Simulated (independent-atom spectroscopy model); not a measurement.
Calculated: specular X-ray reflectivity by Parratt recursion with Névot-Croce roughness and Henke factors; no beam divergence or background; θ is the grazing angle of incidence, not 2θ. Photon energy 10000 eV (λ = 1.2398 Å).

Task: A film of CuO lies on InP (density 4.81 g/cm³, roughness 0.9 nm). What thickness, density and surface roughness give this curve?

(θ (°), log₁₀ R): (0.060, -0.02), (0.070, -0.02), (0.080, -0.02), (0.090, -0.03), (0.100, -0.03), (0.110, -0.04), (0.120, -0.04), (0.130, -0.04), (0.140, -0.05), (0.150, -0.05), (0.160, -0.06), (0.170, -0.06), (0.180, -0.07), (0.190, -0.08), (0.200, -0.09), (0.210, -0.10), (0.220, -0.11), (0.230, -0.12), (0.240, -0.14), (0.250, -0.17), (0.260, -0.22), (0.270, -0.30), (0.280, -0.45), (0.290, -0.61), (0.300, -0.78), (0.310, -0.90), (0.320, -0.97), (0.330, -1.12), (0.340, -1.25), (0.350, -1.27), (0.360, -1.31), (0.370, -1.45), (0.380, -1.59), (0.390, -1.59), (0.400, -1.58), (0.410, -1.65), (0.420, -1.81), (0.430, -1.91), (0.440, -1.88), (0.450, -1.86), (0.460, -1.92), (0.470, -2.06), (0.480, -2.18), (0.490, -2.16), (0.500, -2.11), (0.510, -2.14), (0.520, -2.25), (0.530, -2.39), (0.540, -2.44), (0.550, -2.38), (0.560, -2.35), (0.570, -2.40), (0.580, -2.53), (0.590, -2.65), (0.600, -2.65), (0.610, -2.59), (0.620, -2.57), (0.630, -2.64), (0.640, -2.77), (0.650, -2.87)

Result: The curve was made with thickness 54.3 nm, density 6.17 g/cm³ and roughness 0.55 nm. In a fit the fringe spacing fixes the thickness, the fringe contrast, and the critical angle where the film's is the higher one, the density, and the decay at high angle the roughness. Three successive clear minima on this grid, from 0.48° to 0.6°, give λ/(2Δsin θ) ≈ 59 nm without a refraction correction.
